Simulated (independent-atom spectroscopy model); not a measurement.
**X-ray reflectivity of GaN / Si**

Calculated: specular X-ray reflectivity by Parratt recursion with Névot-Croce roughness and Henke factors; no beam divergence or background; θ is the grazing angle of incidence, not 2θ. Photon energy 8047.8 eV; layers from the top.

```csv
layer,density (g/cm³),thickness (nm),roughness of its top (nm)
GaN,5.3,3.24,0.45
Si,2.33,substrate,0.63
```

```
θ (°)  log₁₀ R
  0.1    -0.01
 0.15    -0.01
  0.2    -0.03
 0.25    -0.55
  0.3    -0.90
 0.35    -1.14
  0.4    -1.34
 0.45    -1.51
  0.5    -1.67
 0.55    -1.82
  0.6    -1.97
 0.65    -2.11
  0.7    -2.26
 0.75    -2.40
  0.8    -2.55
 0.85    -2.70
  0.9    -2.86
 0.95    -3.02
    1    -3.19
 1.05    -3.36
  1.1    -3.54
 1.15    -3.73
  1.2    -3.91
 1.25    -4.10
  1.3    -4.26
 1.35    -4.40
  1.4    -4.49
 1.45    -4.55
  1.5    -4.57
 1.55    -4.59
  1.6    -4.60
 1.65    -4.61
  1.7    -4.64
 1.75    -4.67
  1.8    -4.71
 1.85    -4.75
  1.9    -4.81
 1.95    -4.87
    2    -4.95
 2.05    -5.03
```

The reflectivity stays below one half from 0.25° on. Away from its ends the grid shows no minima deeper than 0.02 in log₁₀ R, and log₁₀ R is -5.0 at 2.05°.
